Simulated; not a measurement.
The slice is one period of a {110} plane through atoms; its size isn't given.

These are PBEsol (plane waves to 420 eV, PAW, scalar-relativistic) values and carry that method's errors. These are valence fields of a PAW run, semicore shells included where kept as valence: close to a nucleus they are smooth pseudo fields.

```
|==++=-:....:-=++=|
|++++=-:....:-=+++|
|+++=-::.  .::-=++|
|+==--:.    .:--==|
|=---:.      .:---|
|---:..      ..:--|
|---::.      .::--|
|++=-:..    ..:-=+|
|##*=-:..  ..:-=*#|
|%%#*=-:....:-=*#%|
|@@%#+-:....:-+#%@|
|@@%#+-:....:-+#%@|
|@@%#+-:....:-+#%@|
|%%#*=-:....:-=*#%|
|##*=-:..  ..:-=*#|
|++=-:..    ..:-=+|
|---::.      .::--|
|---:..      ..:--|
|=---:.      .:---|
|+==--:.    .:--==|
|+++=-::.  .::-=++|
|++++=-:....:-=+++|
|==++=-:....:-=++=|
|.=+++-:....:-+++=|
```
Scale: ten equal steps from -1.65 (start of ' ') to 1.32 (end of '@'), in the order ' .:-=+*#%@'. Values: log₁₀ of the valence density in e/Å³. The map has 17 points along u (one character each, u = 0 at the left) and 24 along v (v = 0 in the bottom row). The scale is logarithmic, as a density can span decades between atoms and voids.

```
|xx59984100148995x|
|x5899731001379985|
|99998620000268999|
|99986310000136899|
|66643100000013466|
|22111000000001112|
|11110000000000111|
|33211000000001123|
|55431100000011345|
|x6542100000012456|
|xx65310000001356x|
|xxx531000000135xx|
|xx65310000001356x|
|x6542100000012456|
|55431100000011345|
|33211000000001123|
|11110000000000111|
|22111000000001112|
|66643100000013466|
|99986310000136899|
|99998620000268999|
|x5899731001379985|
|xx59984100148995x|
|xxx998410014899xx|
```
Scale: ten equal steps from 0.02 (start of '0') to 0.87 (end of '9'), in the order '0123456789'. Values: electron localisation function (ELF). The map has 17 points along u (one character each, u = 0 at the left) and 24 along v (v = 0 in the bottom row). Points within 0.5 Å of a nucleus are blanked (x), as the pseudised field means little there.

**Question.** Which relaxed crystal do these maps come from?
A) TiC (rock salt)
B) hypothetical InSb (rock salt)
C) AgBr (rock salt)
D) HgS (rock salt, its high-pressure form, relaxed at zero pressure)

**Answer.** C, AgBr (rock salt). Atoms on the slice: Br at (0.00, 0.00); Ag at (0.00, 0.50)

All were relaxed with their symmetry unable to fall. HgS takes the rock-salt structure only under high pressure, and was relaxed in it here at zero pressure; the measured ambient cells at hand have space group No. 152 or 216. InSb was placed on the rocksalt prototype; in this space group it isn't among the measured cells at hand, so it is a hypothetical phase, unless it forms under other conditions; the measured ambient cells at hand have space group No. 216. Spin-orbit coupling is left out. TiC is run without spin polarisation.
